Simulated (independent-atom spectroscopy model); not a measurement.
# Hg₄Pt: neutron scattering length density

Material: Hg₄Pt, density 13.995 g/cm³ (from a cell in the Crystallography Open Database). Computed from tabulated neutron scattering lengths and cross sections; absorption goes as the wavelength, and magnetic scattering is left out.

Wavelength 1.798 Å.

| Quantity | Value |
| --- | --- |
| Scattering length density | 5.07 × 10⁻⁶ Å⁻² |
| Absorption coefficient | 12.7 cm⁻¹ |
| Incoherent coefficient | 0.224 cm⁻¹ |
| N × coherent cross section (no crystal structure) | 0.782 cm⁻¹ |
| 1/e length, absorption and incoherent | 0.776 mm |
| X-ray scattering length density at Cu Kα (rₑNΣf₁, Henke) | 90.0 × 10⁻⁶ Å⁻² |
